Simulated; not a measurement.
SrTiO3 in space group I4/mcm (No. 140; Sr on 4b, Ti on 4c, O on 8h, O on 4a) under volume change, DFT-PBEsol with PAW potentials, shape and atoms relaxed at each volume.

```json
[
 {"V (Å³/atom)": "10.701", "E − E(relaxed) (meV/atom)": "63.7", "P (GPa)": "20.98", "gap on the k-mesh (eV)": "2.26"},
 {"V (Å³/atom)": "11.054", "E − E(relaxed) (meV/atom)": "26.8", "P (GPa)": "12.88", "gap on the k-mesh (eV)": "2.15"},
 {"V (Å³/atom)": "11.406", "E − E(relaxed) (meV/atom)": "6.3", "P (GPa)": "5.90", "gap on the k-mesh (eV)": "2.06"},
 {"V (Å³/atom)": "11.759", "E − E(relaxed) (meV/atom)": "0.0", "P (GPa)": "-0.01", "gap on the k-mesh (eV)": "1.97"},
 {"V (Å³/atom)": "12.112", "E − E(relaxed) (meV/atom)": "5.8", "P (GPa)": "-5.08", "gap on the k-mesh (eV)": "1.89"},
 {"V (Å³/atom)": "12.465", "E − E(relaxed) (meV/atom)": "21.7", "P (GPa)": "-9.39", "gap on the k-mesh (eV)": "1.81"},
 {"V (Å³/atom)": "12.818", "E − E(relaxed) (meV/atom)": "46.6", "P (GPa)": "-13.07", "gap on the k-mesh (eV)": "1.73"}
]
```

Q: What does a third-order Birch–Murnaghan fit give for V₀, B₀ and B′?

A: V₀ = 11.76 Å³/atom, B₀ = 182 GPa, B′ = 4.3.

Q: How does the gap respond to pressure near equilibrium?

A: dE_g/d ln V ≈ -2.9 eV, so dE_g/dP = −(dE_g/d ln V)/B₀ ≈ 16 meV/GPa (for the gap sampled on this mesh).

The workflow started from a Materials Project entry (that database holds measured and hypothetical structures alike); the Crystallography Open Database files this formula in space group No. 140, but the cells were not matched. It is not the phase usual at ambient conditions (space group No. 221). Symmetry was held in the PBEsol relaxation. At this level the phase is dynamically unstable (imaginary phonons). No spin polarisation was allowed. Scalar-relativistic: spin–orbit coupling is off unless named, which matters more the heavier the elements.

Potentials: the earlier of the program's two PAW sets. The files were generated under PBE; for other functionals the program regenerates the frozen cores, and for LDA and PBEsol the local potential too.
